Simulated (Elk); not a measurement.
# Bands of SrMg

```
CELL_PARAMETERS angstrom
2.04181 1.17884 5.52242
-2.04181 1.17884 5.52242
0.00000 -2.35768 5.52242
ATOMIC_POSITIONS crystal
Sr 0.50000 0.50000 0.50000
Mg 0.00000 0.00000 0.00000
```

Atom numbers follow the list: Sr1, Mg2.

Structure from Materials Project entry mp-1094318 (possibly hypothetical), not relaxed further.

The calculation used DFT, PBE, all-electron APW+lo, Dirac cores, scalar-relativistic bands in Elk 11.2.3 with local patches.

Sampling and basis: a Γ-centred 8×8×8 k mesh, Fermi–Dirac smearing of 0.0544 eV, R·Kmax = 8 on the mean sphere radius, lmax = 10, no spin polarisation; local orbitals for empty d or f shells were added to the species files; no run of a second program bears this one out, and levels, gaps and moments can depend on Elk's basis and start.

Points in fractions of the reciprocal vectors of this cell: Γ (0, 0, 0), T (0.5, 0.5, 0.5), H2 (0.803, 0.197, 0.5), H0 (0.5, -0.197, 0.197), L (0.5, 0, 0), S0 (0.349, -0.349, 0), S2 (0.651, 0, 0.349), F (0.5, 0, 0.5). The path joins them by straight lines in the order Γ–T–H2–H0–L–Γ–S0–S2–F; legs that retrace an earlier one aren't tabulated. Energies are in eV from the Fermi level.

Problem. List the levels at S0 between -5 and 5 eV.

Solution. -1.24, -0.14, -0.07, 0.59, 1.58, 2.87, 3.95, 4.92.

Problem. List the levels at T between -5 and 5 eV.

Solution. -3.49, -2.76, 2.26, 2.67 (×2), 4.27 (×2).

Problem. List the levels at H2 between -5 and 5 eV.

Solution. -1.32, -0.11, 0.04, 0.37, 1.98, 2.51, 4.23, 4.79.

Problem. What is the band gap?

Solution. none: bands cross the Fermi level, a metal.

Cost: the Elk run behind this (2 atoms in its input) took 2.9 min on one thread of Arm Neoverse V1. Launch command: `OMP_NUM_THREADS=1 elk`. The host was shared with other jobs, which can slow a run.
